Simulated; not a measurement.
BeTe (rock salt), relaxed with PBEsol (plane waves, PAW): a = b = c = 5.302 Å, α = β = γ = 90.00°.

```
Quantity              Value
--------------------  -----
ΔH_f (eV/atom)         0.10
B₀ by P(V) fit (GPa)   72.5
K_Hill (GPa)           72.7
G_Hill (GPa)           42.2
Θ_D (K)                 328
```

**Question.** The same phase is relaxed and computed with r²SCAN in the same code. What are the cell and these values now?

**Answer.** a = b = c = 5.3707 Å, α = β = γ = 90.00°.

* **ΔH_f (eV/atom)**: 0.12
* **B₀ by P(V) fit (GPa)**: 67.8
* **K_Hill (GPa)**: 67.8
* **G_Hill (GPa)**: 41.2
* **Θ_D (K)**: 326

Typed or built starts, not in the databases checked: BeTe, rock salt. Unstable at this level: BeTe, rock salt with PBEsol. All cells were relaxed under the symmetry of their starts (and spin orders); stability against distortions was not tested throughout. Spin–orbit coupling is left out wherever it is not named.

Potentials: the earlier of the program's two PAW sets. The files were generated under PBE; for other functionals the program regenerates the frozen cores, and for LDA and PBEsol the local potential too.

The program is a plane-wave DFT code.

Formation energies count from the lowest solids of the elements computed at the same level, not from gases.
